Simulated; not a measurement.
AgI (wurtzite, P6_3mc) at seven volumes, plane-wave PAW PBE, shape and atoms relaxed at each. One row is withheld.

```json
[
 {"V (Å³/atom)": "33.136", "P (GPa)": "3.14"},
 {"V (Å³/atom)": "34.229", "P (GPa)": "1.89"},
 {"V (Å³/atom)": "35.321", "P (GPa)": "0.86"},
 {"V (Å³/atom)": "36.414", "P (GPa)": "0.00"},
 {"V (Å³/atom)": "37.506", "P (GPa)": "?"},
 {"V (Å³/atom)": "38.599", "P (GPa)": "-1.29"},
 {"V (Å³/atom)": "39.691", "P (GPa)": "-1.78"}
]
```

Q: Fit the shown pressures and predict the withheld one.

A: P = (3/2)B₀(x^(7/2) − x^(5/2))[1 + (3/4)(B′ − 4)(x − 1)] with x = (V₀/V)^(2/3). Least squares on the six rows gives V₀ = 36.417 Å³/atom, B₀ = 25.9 GPa, B′ = 5.28. At V = 37.506, x = 0.9805 and P = -0.71 GPa. The run itself gave -0.71 GPa.

Symmetry was held in the PBE relaxation. The run is not spin-polarised. Scalar-relativistic: spin–orbit coupling is off unless named, which matters more the heavier the elements.

Potentials: the later of the program's two PAW sets.
